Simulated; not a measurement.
# Solid C2H4N2O2: from lattice energy to sublimation

Method: DFT PBE+D3(BJ), scalar-relativistic, plane waves, PAW.

Plane waves to 420 eV, a k mesh through Γ of 6×4×4 on the computed 20-atom cell and Gaussian smearing (0.02 eV); no spin polarisation.

Relaxed primitive cell: a = 3.54 Å, b = 6.20 Å, c = 9.02 Å, α = 90.00°, β = 113.29°, γ = 90.00°.

The relaxed cell holds 2 C2H4N2O2 at 91.0 Å³ each. Per molecule the crystal lies 1.3961 eV below the molecule frozen in its crystal shape, and that shape lies 0.1508 eV above the relaxed free molecule.

Question: Put the lattice energy together, estimate the enthalpy of sublimation and the cohesive energy density, and say what binds the crystal.

Answer: E_latt = −1.3961 + 0.1508 = -1.2453 eV = -120.2 kJ/mol: the molecule pays 10.8 % of its binding as strain. For rigid molecules with classical lattice modes the gas has 3 RT of translation and rotation plus RT of pV, the crystal 6 RT in its lattice modes, so ΔH_sub ≈ −E_latt − 2RT = 120.2 − 5.0 = 115.2 kJ/mol at 298 K (a solid that melts lower is measured colder, with a smaller RT term). The cohesive energy density is −E_latt per molar volume, 120.2 kJ/mol / 54.8 cm³/mol = 2192 MPa, and its root, 47 MPa^½, is the solid's counterpart of a solubility parameter (the liquid's is smaller). The D3 term adds -0.521 eV between molecules, 37 % of the binding at this geometry; electrostatics, hydrogen bonds or charge transfer in the functional itself give the rest. The share depends on the functional that the correction is paired with. The Kohn–Sham gap is 4.30 eV in the free molecule, 4.37 eV in the molecule frozen in its crystal shape and 3.54 eV on the crystal's mesh. From the frozen molecule to the crystal it shows a narrowing, by band width and the neighbours' field; the polarisation that lowers true ionisation gaps in solids isn't in these levels.

Quantum lattice modes, thermal expansion and changes of the internal vibrations are left out, each worth up to a few kJ/mol.

Cost: 3 runs of about 4.3 core-minutes in all, on Arm Neoverse V2 (shared hosts).